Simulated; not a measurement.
BrSi:
```
BrSi
1.0
    3.92130     0.00000     0.00000
   -1.96065     3.39595     0.00000
    0.00000     0.00000    37.00000
Si Br
2 2
Direct
  0.33333   0.66667   0.49033
  0.66667   0.33333   0.50967
  0.33333   0.66667   0.43005
  0.66667   0.33333   0.56995
```
The layer is periodic in x and y and isolated along z.

In-plane strain on the r²SCAN+D4-relaxed layer, atoms relaxed; the unnamed program at the r²SCAN+D4 level (PAW). Band edges on the k-mesh, from the upper vacuum level. Strained cells keep their symmetry and size, so buckling under compression is not allowed; words on stability below refer to the unstrained layer.

```
strain x / y (%)  ΔE (meV/atom)  tension xx (N/m)  tension yy (N/m)  thickness (Å)  VBM (eV)  CBM (eV)
----------------  -------------  ----------------  ----------------  -------------  --------  --------
-4 / -4                    31.5             -4.14             -4.14           5.22     -5.22     -3.90
-2 / -2                     7.5             -1.89             -1.89           5.20     -5.44     -3.97
-1 / 0                      0.7             -0.71             -0.17           5.18     -5.54     -4.07
0 / 0                       0.0              0.00              0.00           5.18     -5.61     -4.11
1 / 0                         ?                 ?                 ?              ?         ?         ?
2 / 2                       6.7              1.53              1.53           5.16     -5.74     -4.31
4 / 4                         ?                 ?                 ?              ?         ?         ?
```

Q: Some entries are withheld; supply them.

A: 
- 4 / 4, ΔE (meV/atom): 25.2
- 4 / 4, tension xx (N/m): 2.72
- 4 / 4, tension yy (N/m): 2.72
- 4 / 4, thickness (Å): 5.15
- 4 / 4, VBM (eV): -5.83
- 4 / 4, CBM (eV): -4.57
- 1 / 0, ΔE (meV/atom): 0.7
- 1 / 0, tension xx (N/m): 0.66
- 1 / 0, tension yy (N/m): 0.16
- 1 / 0, thickness (Å): 5.17
- 1 / 0, VBM (eV): -5.62
- 1 / 0, CBM (eV): -4.16

Space group P-3m1 (capped honeycomb (chair)-type). The layer was typed in or built on a layer type; whether it exists free-standing was not checked. The cell was relaxed with r²SCAN+D4 under the symmetry of its start; its stability against distortions is not shown here. Spin–orbit coupling is left out wherever it is not named.

Potentials: the later of the program's two PAW sets.

Edges and masses are those of Kohn–Sham bands, whose gap is no quasiparticle gap.
